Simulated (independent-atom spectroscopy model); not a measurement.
X-ray reflectivity of TaN / Cu / C / GaAs

Calculated: specular X-ray reflectivity by Parratt recursion with Névot-Croce roughness and Henke factors; no beam divergence or background; θ is the grazing angle of incidence, not 2θ. Photon energy 8047.8 eV; layers from the top.

```
layer  density (g/cm³)  thickness (nm)  roughness of its top (nm)
  TaN               14            34.1                       0.61
   Cu             7.71            5.51                       0.58
    C             1.89            2.44                       0.73
 GaAs             5.32       substrate                       0.67
```

(θ (°), log₁₀ R): (0.070, -0.01), (0.090, -0.01), (0.110, -0.02), (0.130, -0.02), (0.150, -0.02), (0.170, -0.03), (0.190, -0.03), (0.210, -0.03), (0.230, -0.04), (0.250, -0.04), (0.270, -0.05), (0.290, -0.05), (0.310, -0.06), (0.330, -0.06), (0.350, -0.07), (0.370, -0.08), (0.390, -0.10), (0.410, -0.11), (0.430, -0.14), (0.450, -0.19), (0.470, -0.30), (0.490, -0.52), (0.510, -0.68), (0.530, -0.91), (0.550, -1.03), (0.570, -1.12), (0.590, -1.22), (0.610, -1.37), (0.630, -1.56), (0.650, -1.54), (0.670, -1.46), (0.690, -1.62), (0.710, -2.06), (0.730, -2.01), (0.750, -1.70), (0.770, -1.70), (0.790, -2.08), (0.810, -2.77), (0.830, -2.18), (0.850, -1.89), (0.870, -1.97), (0.890, -2.43), (0.910, -3.21), (0.930, -2.45), (0.950, -2.18), (0.970, -2.26), (0.990, -2.67), (1.010, -3.32), (1.030, -2.82), (1.050, -2.55)

The reflectivity stays below one half from 0.49° on. Away from its ends the grid shows 5 minima deeper than 0.02 in log₁₀ R, and log₁₀ R is -2.6 at 1.05°.
